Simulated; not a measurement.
The relaxed structure here is a generated cell of Ta: the first start was made by placing the elements on the sites of a structure type, and the end was not matched to a known phase here, so it may be hypothetical. Known forms of Ta include space group No. 229.

One stationary structure of Ta. Space group Fd-3m (No. 227). Computed with r2SCAN (plane waves to 500 eV, PAW, scalar-relativistic).

Space group Fd-3m, origin choice 1 (No. 227); a = 7.639 Å, b = 7.639 Å, c = 7.639 Å, α = 90.00°, β = 90.00°, γ = 90.00°

```csv
atom,site,symmetry,x,y,z
Ta,8b,-43m,0.5000,0.5000,0.5000
Ta,16c,.-3m,0.1250,0.1250,0.1250
```
(The calculation used a cell of 6 atoms; values per cell refer to that cell.)

| Quantity | Result |
|---|---|
| Volume per atom | 18.57 Å³ |
| Band gap | no gap (metallic) |
| Density of states at the Fermi level | about 1.0 states/eV/atom (0.05 eV Fermi–Dirac broadening, 9×9×9 k-mesh) |
| Shortest distances | Ta–Ta 2.70 Å |
| k-mesh | 9×9×9 |

Band energies at high-symmetry points (eV from the Fermi level; labels of this space group; no spin-orbit coupling), from −5 eV up to 2.3 eV:

```json
[
 {"point": "Γ", "energies": "-3.54 -3.54 -3.54 -2.33 -2.33 -2.33 -1.15 -1.15 -0.59 -0.59 0.17 0.17 0.17 1.87 1.87 1.87"},
 {"point": "X", "energies": "-4.62 -4.62 -3.37 -3.37 -1.85 -1.85 -1.71 -1.71 -1.41 -1.41 -1.04 -1.04 -0.57 -0.57 -0.09 -0.09 1.14 1.14 2.27 2.27"},
 {"point": "U", "energies": "-4.59 -4.26 -4.09 -3.44 -2.16 -2.16 -1.48 -1.42 -1.41 -1.16 -1.03 -0.88 -0.36 -0.33 -0.32 -0.19 0.80 1.61 1.93"},
 {"point": "K", "energies": "-4.59 -4.26 -4.09 -3.44 -2.16 -2.16 -1.48 -1.42 -1.41 -1.16 -1.03 -0.88 -0.36 -0.33 -0.32 -0.19 0.80 1.61 1.93"},
 {"point": "L", "energies": "-4.97 -4.11 -2.95 -2.95 -2.48 -1.41 -1.41 -0.83 -0.83 -0.54 -0.54 -0.47 -0.24 -0.24 0.11 1.58 1.58 2.11"},
 {"point": "W", "energies": "-4.17 -4.17 -3.97 -3.97 -1.98 -1.98 -1.85 -1.85 -1.10 -1.10 -1.03 -1.03 -0.38 -0.38 0.04 0.04 0.84 0.84"}
]
```

No spin polarisation in the result.

The run could not lose the symmetry of its start, so the end can be a saddle point.
